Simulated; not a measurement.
Input:

TiO2:
```
TiO2
1.0
   -1.88894     1.88894     4.79178
    1.88894    -1.88894     4.79178
    1.88894     1.88894    -4.79178
Ti O
2 4
Direct
  0.50000   0.50000   0.00000
  0.25000   0.75000   0.50000
  0.29272   0.29272   0.00000
  0.04272   0.54272   0.50000
  0.45728   0.95728   0.50000
  0.70728   0.70728   0.00000
```

This is the r²SCAN-relaxed structure.

Question: All from plane-wave PAW r²SCAN, unless another level is named. Estimate the static dielectric constant ε0 (ions relaxed, cell fixed).

Answer: 57.0 (xx = yy), 27.0 (zz).

Question: Give the Born charges (a third of the trace).

Answer: Ti +6.17, O -3.08 e.

Question: And the electronic dielectric constant ε∞ (DFPT)?

Answer: 6.16 (xx = yy), 5.72 (zz).

Space group I4_1/amd (anatase). The r²SCAN relaxation kept the symmetry of its start; of distortions, only those at the zone centre were tested. No spin polarisation was allowed.

Potentials: the later of the program's two PAW sets.
